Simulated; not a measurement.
Ga$_{2}$O$_{3}$:
```
CELL_PARAMETERS angstrom
      2.49238     1.43898     4.48029
     -2.49238     1.43898     4.48029
      0.00000    -2.87795     4.48029
ATOMIC_POSITIONS crystal
  Ga 0.35540 0.35540 0.35540
  Ga 0.14460 0.14460 0.14460
  Ga 0.64460 0.64460 0.64460
  Ga 0.85540 0.85540 0.85540
  O  0.55361 0.94639 0.25000
  O  0.25000 0.55361 0.94639
  O  0.94639 0.25000 0.55361
  O  0.44639 0.05361 0.75000
  O  0.75000 0.44639 0.05361
  O  0.05361 0.75000 0.44639
```

Relaxed with r²SCAN.

Question: Give charges and volumes of the independent atoms from Bader basins, r²SCAN in a plane-wave PAW code.

Answer: 

```
atom  Bader charge (e)  Bader volume (Å³)
----  ----------------  -----------------
Ga1              +2.00                7.1
O5               -1.34               11.3
```

Space group R-3c (corundum). Symmetry was held in the r²SCAN relaxation.

Potentials: the later of the program's two PAW sets.
